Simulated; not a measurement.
A run. Input:

Input:
```yaml
crystal:
  lattice:
    - [1.58337, -4.81454, 0.0]
    - [1.58337, 4.81454, 0.0]
    - [0.0, 0.0, 3.97392]
  atoms:
    - { symbol: Ag, position: [0.639, 0.361, 0.25] }
    - { symbol: Al, position: [0.918, 0.082, 0.25] }
    - { symbol: Ag, position: [0.361, 0.639, 0.75] }
    - { symbol: Al, position: [0.082, 0.918, 0.75] }
kpoints:
  mp_grid: { grid: [11, 11, 8] }
basis: { xc_grid: 2 }
hamiltonian:
  xc: pbe
  pseudopotentials: { paw: { folder: ./paw }, kind: paw }
scf:
  occupations: { method: gaussian, width: 0.1 }
relax:
  f_tol: 0.02
  max_steps: 150
  cell: {}
output: { eigenvalues: true }
```

Output (shortened):

```
Pseudopotential: Ag, paw, valence charge 19
Pseudopotential: Al, paw, valence charge 3
Functional definition: PBE
Crystal: 4 atoms, lattice volume = 60.588 Å³
Basis set: ecut = 420 eV, 1221 PW (Γ), exchange–correlation on 72×72×54 points (8 copies of the dense FFT grid, shifted against one another)
Bands: 27, of which v1, the nominal top of the filled ones, is band 22 counted from 1 (21 counted from 0)
Symmetry: 8 space group operations
Space group: Cmcm (ITA 63), of the structure as read, at distance tolerance 3.9e-5 Å
k-points: 180 of 968
SCF 1 converged in 8 iterations: F = -16255.062137 eV  dr2 = 3.67e-8
relax step   1: F+E_penalty+E_count = -16255.06213696 eV  Δ(F+E_penalty+E_count) = +0.000e0 eV  max|allowed force component| = 1.110e0 eV/Å  Δτ_max = 0.0000 Å  P = +22.503 GPa  Ω = 60.588 Å³  (8 SCF iters, dr2 threshold 1.00e-7 eV, accepted)
Crystal: 4 atoms, lattice volume = 67.054 Å³
Basis set: ecut = 420 eV, 1301 PW (Γ), exchange–correlation on 72×72×54 points (8 copies of the dense FFT grid, shifted against one another)
SCF 2 converged in 7 iterations: F = -16255.770327 eV  dr2 = 3.49e-8
relax step   2: F+E_penalty+E_count = -16255.77032701 eV  Δ(F+E_penalty+E_count) = -7.082e-1 eV  max|allowed force component| = 5.040e-1 eV/Å  Δτ_max = 0.0455 Å  P = +6.784 GPa  Ω = 67.054 Å³  energy of the carried Pulay correction = -3.087e-3 eV  (7 SCF …
Crystal: 4 atoms, lattice volume = 69.021 Å³
Basis set: ecut = 420 eV, 1359 PW (Γ), exchange–correlation on 72×72×54 points (8 copies of the dense FFT grid, shifted against one another)
SCF 3 converged in 7 iterations: F = -16256.011778 eV  dr2 = 3.00e-8
relax step   3: F+E_penalty+E_count = -16256.01177828 eV  Δ(F+E_penalty+E_count) = -2.415e-1 eV  max|allowed force component| = 1.914e-1 eV/Å  Δτ_max = 0.1075 Å  P = +1.336 GPa  Ω = 69.021 Å³  energy of the carried Pulay correction = -3.966e-3 eV  (7 SCF …
Crystal: 4 atoms, lattice volume = 68.839 Å³
Basis set: ecut = 420 eV, 1335 PW (Γ), exchange–correlation on 72×72×54 points (8 copies of the dense FFT grid, shifted against one another)
SCF 4 converged in 7 iterations: F = -16256.094251 eV  dr2 = 2.25e-8
relax step   4: F+E_penalty+E_count = -16256.09425073 eV  Δ(F+E_penalty+E_count) = -8.247e-2 eV  max|allowed force component| = 5.619e-2 eV/Å  Δτ_max = 0.1091 Å  P = +0.421 GPa  Ω = 68.839 Å³  energy of the carried Pulay correction = -3.886e-3 eV  (7 SCF …
Crystal: 4 atoms, lattice volume = 68.613 Å³
Basis set: ecut = 420 eV, 1327 PW (Γ), exchange–correlation on 72×72×54 points (8 copies of the dense FFT grid, shifted against one another)
SCF 5 converged in 5 iterations: F = -16256.094043 eV  dr2 = 2.70e-7
relax step   5: F+E_penalty+E_count = -16256.09404273 eV  Δ(F+E_penalty+E_count) = +2.080e-4 eV  max|allowed force component| = 1.123e-1 eV/Å  Δτ_max = 0.0228 Å  P = +0.458 GPa  Ω = 68.613 Å³  energy of the carried Pulay correction = -3.786e-3 eV  (5 SCF …
Crystal: 4 atoms, lattice volume = 69.059 Å³
Basis set: ecut = 420 eV, 1343 PW (Γ), exchange–correlation on 72×72×54 points (8 copies of the dense FFT grid, shifted against one another)
SCF 6 converged in 9 iterations: F = -16256.103808 eV  dr2 = 6.75e-12
relax step   6: F+E_penalty+E_count = -16256.10380779 eV  Δ(F+E_penalty+E_count) = -9.557e-3 eV  max|allowed force component| = 2.496e-2 eV/Å  Δτ_max = 0.0096 Å  P = +0.035 GPa  Ω = 69.059 Å³  energy of the carried Pulay correction = -3.983e-3 eV  (9 SCF iters, accepted)
Crystal: 4 atoms, lattice volume = 69.054 Å³
SCF 7 converged in 5 iterations: F = -16256.104267 eV  dr2 = 8.86e-8
relax step   7: F+E_penalty+E_count = -16256.10426678 eV  Δ(F+E_penalty+E_count) = -4.590e-4 eV  max|allowed force component| = 2.977e-3 eV/Å  Δτ_max = 0.0131 Å  P = +0.030 GPa  Ω = 69.054 Å³  energy of the carried Pulay correction = -3.980e-3 eV  (5 SCF …
Crystal: 4 atoms, lattice volume = 69.110 Å³
SCF 8 converged in 4 iterations: F = -16256.104503 eV  dr2 = 7.80e-8
relax step   8: F+E_penalty+E_count = -16256.10450285 eV  Δ(F+E_penalty+E_count) = -2.361e-4 eV  max|allowed force component| = 5.122e-3 eV/Å  Δτ_max = 0.0003 Å  P = -0.011 GPa  Ω = 69.110 Å³  energy of the carried Pulay correction = -4.005e-3 eV  (4 SCF …
Crystal: 4 atoms, lattice volume = 69.083 Å³
SCF 9 converged in 4 iterations: F = -16256.104581 eV  dr2 = 3.26e-8
relax step   9: F+E_penalty+E_count = -16256.10458133 eV  Δ(F+E_penalty+E_count) = -7.848e-5 eV  max|allowed force component| = 2.355e-3 eV/Å  Δτ_max = 0.0006 Å  P = +0.009 GPa  Ω = 69.083 Å³  energy of the carried Pulay correction = -3.993e-3 eV  (4 SCF …
Crystal: 4 atoms, lattice volume = 69.088 Å³
SCF 10 converged in 4 iterations: F = -16256.104599 eV  dr2 = 6.02e-9
relax step  10: F+E_penalty+E_count = -16256.10459921 eV  Δ(F+E_penalty+E_count) = -1.788e-5 eV  max|allowed force component| = 1.819e-3 eV/Å  Δτ_max = 0.0007 Å  P = +0.006 GPa  Ω = 69.088 Å³  energy of the carried Pulay correction = -3.996e-3 eV  (4 SCF …
Crystal: 4 atoms, lattice volume = 69.088 Å³
Basis set: ecut = 420 eV, 1343 PW (Γ), exchange–correlation on 80×80×64 points (8 copies of the dense FFT grid, shifted against one another)
SCF 11 converged in 7 iterations: F = -16256.116361 eV  dr2 = 2.77e-12
relax step  11: F+E_penalty+E_count = -16256.11636056 eV  Δ(F+E_penalty+E_count) = -1.176e-2 eV  max|allowed force component| = 3.159e-3 eV/Å  Δτ_max = 0.0000 Å  P = +0.266 GPa  Ω = 69.088 Å³  stress off target by 5.31e-1 GPa  SCF on the basis re-selected at …
Crystal: 4 atoms, lattice volume = 69.451 Å³
SCF 12 converged in 5 iterations: F = -16256.116825 eV  dr2 = 1.71e-7
relax step  12: F+E_penalty+E_count = -16256.11682532 eV  Δ(F+E_penalty+E_count) = -4.648e-4 eV  max|allowed force component| = 7.883e-3 eV/Å  Δτ_max = 0.0054 Å  P = -0.153 GPa  Ω = 69.451 Å³  energy of the carried Pulay correction = -1.457e-4 eV  (5 SCF …
Crystal: 4 atoms, lattice volume = 69.374 Å³
Basis set: ecut = 420 eV, 1351 PW (Γ), exchange–correlation on 80×80×64 points (8 copies of the dense FFT grid, shifted against one another)
SCF 13 converged in 5 iterations: F = -16256.117101 eV  dr2 = 9.65e-9
relax step  13: F+E_penalty+E_count = -16256.11710134 eV  Δ(F+E_penalty+E_count) = -2.760e-4 eV  max|allowed force component| = 5.306e-3 eV/Å  Δτ_max = 0.0037 Å  P = -0.044 GPa  Ω = 69.374 Å³  energy of the carried Pulay correction = -1.168e-4 eV  (5 SCF …
Crystal: 4 atoms, lattice volume = 69.351 Å³
SCF 14 converged in 5 iterations: F = -16256.117200 eV  dr2 = 1.66e-8
relax step  14: F+E_penalty+E_count = -16256.11720007 eV  Δ(F+E_penalty+E_count) = -9.874e-5 eV  max|allowed force component| = 2.072e-3 eV/Å  Δτ_max = 0.0047 Å  P = +0.010 GPa  Ω = 69.351 Å³  energy of the carried Pulay correction = -1.100e-4 eV  (5 SCF …
Crystal: 4 atoms, lattice volume = 69.351 Å³
SCF 15 converged in 6 iterations: F = -16256.117314 eV  dr2 = 1.63e-12
relax step  15: F+E_penalty+E_count = -16256.11731403 eV  Δ(F+E_penalty+E_count) = -1.140e-4 eV  max|allowed force component| = 2.066e-3 eV/Å  Δτ_max = 0.0000 Å  P = +0.010 GPa  Ω = 69.351 Å³  stress off target by 1.52e-2 GPa  SCF on the basis re-selected at …
SCF converged after 6 iterations
Free energy (F): -16256.117314 eV
Harris-Foulkes:  -16256.117314 eV  (|F-HF|=7.28e-12)
Internal energy: -16256.109961 eV  (E = F + TS)
E sigma→0 (E₀):  -16256.113638 eV
Entropy (-TS):   -0.007353 eV (-1.838 meV/atom)
Fermi energy:    12.698429 eV
--- Per-component energies (eV) ---
  E_band       = -633.013096
  E_kinetic    = 976.634074
  E_local      = -6136.037623  (includes V_loc(G=0)·N_el)
  E_nonlocal   = 82.061067
  E_hartree    = 2954.020336
  E_xc         = -393.100702
  E_vxc        = -460.545105  (∫ρ·V_xc dr)
  E_paw        = -8847.187766  (= ΣΔE_a)
  E_vpaw       = -1003.166867  (= ΣTr[D̂ρ^β])
  E_aug_tail   = 0.000761  (compensation charges beyond the density's cutoff)
  E_ewald      = -4892.500109
  E_smearing   = -0.007353  (= −TS)
  E_closure    = 0.000000  (closes the sum)
  Σ components = -16256.117314   (vs F -16256.117314, Δ=0.00e0)
--- Forces (eV/Å), atoms counted from 1 ---
  atom   1  Ag     0.00000000    -0.00097006     0.00000000
  atom   2  Al     0.00000000     0.00206614     0.00000000
  atom   3  Ag     0.00000000     0.00097006     0.00000000
  atom   4  Al     0.00000000    -0.00206614     0.00000000
  max |Σ_I F_I| component: 0.00e0 eV/Å
--- Stress (GPa, compression-positive) ---
        0.011186       0.000000       0.000000
        0.000000       0.002461       0.000000
        0.000000       0.000000       0.015225
  P = ⅓ Tr σ = 0.0096 GPa (0.096 kbar)
--- Band table (eV; the first three rows and the last of 180) ---
  k-point 0: bands = ["-80.2657", "-80.2641", "-43.7406", "-43.7367", "-43.7265", "-43.7245", "-43.6601", "-43.6555", "2.6280", "5.3735", "6.1232", "6.4596", "6.6257", "7.2059", "7.6039", "7.8313", "7.9471", "8.0655", "8.1349", "9.1928", "9.6667", "9.9066", …
  k-point 1: bands = ["-80.2657", "-80.2642", "-43.7406", "-43.7371", "-43.7263", "-43.7245", "-43.6599", "-43.6557", "2.7441", "5.3803", "6.1145", "6.4337", "6.6679", "7.1503", "7.6367", "7.8171", "7.9238", "8.0843", "8.1483", "9.0419", "9.2778", "9.7830", …
  k-point 2: bands = ["-80.2655", "-80.2644", "-43.7406", "-43.7379", "-43.7258", "-43.7244", "-43.6594", "-43.6562", "3.0859", "5.3241", "6.0824", "6.3574", "6.8032", "7.0592", "7.6544", "7.7920", "7.8741", "7.9832", "8.1235", "8.1714", "9.5129", "9.8639", …
  k-point 179: bands = ["-80.2649", "-80.2649", "-43.7401", "-43.7401", "-43.7243", "-43.7243", "-43.6578", "-43.6578", "4.8318", "4.8318", "6.1351", "6.1351", "6.8337", "6.8337", "7.1450", "7.1450", "7.8246", "7.8246", "8.1462", "8.1462", "8.3072", "8.3072", …
--- Relaxed structure (13 steps of the walk, 12 accepted, 2 SCFs on fresh bases) ---
  F+E_penalty+E_count = -16256.11731403 eV   max|allowed force component| = 2.066e-3 eV/Å   (the final SCF, on the basis selected at the relaxed cell)
  cell:  # Å, volume = 69.3509 Å³
    - [1.4285064355802422, -5.344377555626025, 0.0]
    - [1.4285064355802422, 5.344377555626025, 0.0]
    - [0.0, 0.0, 4.5419540495277095]
  atoms:
    - { symbol: Ag, position: [0.6624203152104998, 0.3375796847895002, 0.25] }
    - { symbol: Al, position: [0.9233699055406526, 0.07663009445934749, 0.25] }
    - { symbol: Ag, position: [0.3375796847895002, 0.6624203152104998, 0.75] }
    - { symbol: Al, position: [0.07663009445934749, 0.9233699055406526, 0.75] }
```

Cost: very roughly 7 core-minutes on shared cores.

The start of the workflow was typed in or built on a structure type; neither database checked (COD, Materials Project) lists it. Its standing as an ambient phase is unchecked. The cell was relaxed with PBE under the symmetry of its start; its stability against distortions is not shown here. No spin polarisation was allowed. Spin–orbit coupling is left out wherever it is not named.

Potentials: the earlier of the program's two PAW sets.

The program is a plane-wave DFT code.
